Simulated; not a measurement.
# K3Rb: rattling a relaxed structure

Theory: DFT PBE, scalar-relativistic, plane waves, PAW. Cutoff 420 eV; k points 6×6×6 on the computed 8-atom cell (Γ-centred); Gaussian smearing, width 0.10 eV; no spin polarisation.

The cell below (8 atoms, Pm-3n (No. 223)) is relaxed within its symmetry. It is a trial structure, and others of K3Rb can lie lower.

```
CELL_PARAMETERS angstrom
8.56442 0.00000 0.00000
0.00000 8.56442 0.00000
0.00000 0.00000 8.56442
ATOMIC_POSITIONS crystal
K 0.00000 0.50000 0.25000
K 0.00000 0.50000 0.75000
K 0.25000 0.00000 0.50000
K 0.75000 0.00000 0.50000
K 0.50000 0.75000 0.00000
K 0.50000 0.25000 0.00000
Rb 0.00000 0.00000 0.00000
Rb 0.50000 0.50000 0.50000
```

For the test it was strained at random by about 1.5 %, the atoms were moved at random (σ = 0.05 Å), and all was relaxed without symmetry on a coarse k mesh with 0.1 eV smearing.

For metals, differences of a few meV/atom aren't resolved.

(1) Is the structure stable against such a distortion?

Results:

(1) It returns to Pm-3n (No. 223), within 1 meV/atom of the start's energy. So it is a local minimum, stable against the distortions that fit this cell and this draw; softer or longer ones aren't excluded.

Cost: 3 runs of about 7.8 core-minutes in all, on Intel Xeon Platinum 8488C (Sapphire Rapids) (shared hosts).